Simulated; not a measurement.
Relaxed-ion elastic tensor of LiC₆ in space group P6/mmm (No. 191; Li on 1a, C on 6k) in GPa (Voigt order), PBEsol in a plane-wave PAW code; density 2.23 g/cm³, 8.40 Å³ per atom.

```
 940   161   1.9   0.0   0.0   0.0
 161   940   1.9   0.0   0.0   0.0
 1.9   1.9  68.2   0.0   0.0   0.0
 0.0   0.0   0.0  18.8   0.0   0.0
 0.0   0.0   0.0   0.0  18.8   0.0
 0.0   0.0   0.0   0.0   0.0   390
```

Problem. Is the crystal mechanically stable?

Solution. Yes: the smallest eigenvalue of C is 18.8 GPa.

Problem. Work out the Voigt and Reuss bounds. Is their mean of use?

Solution. K_V = 253, K_R = 61.1; G_V = 204, G_R = 38.0 GPa. The bounds lie so far apart that a Hill average or a Debye temperature from it would say little.

The first step of the workflow began from a Materials Project structure, measured or hypothetical; the Crystallography Open Database copy checked does not list it. Whether it is the stable phase at ambient conditions was not checked. Symmetry was held in the PBEsol relaxation; whether a distortion lowers the energy is not shown. As this level gives no gap, shear constants depend on the k-mesh and smearing (Fermi–Dirac, 0.1 eV here).

Potentials: the earlier of the program's two PAW sets. The files were generated under PBE; for other functionals the program regenerates the frozen cores, and for LDA and PBEsol the local potential too.
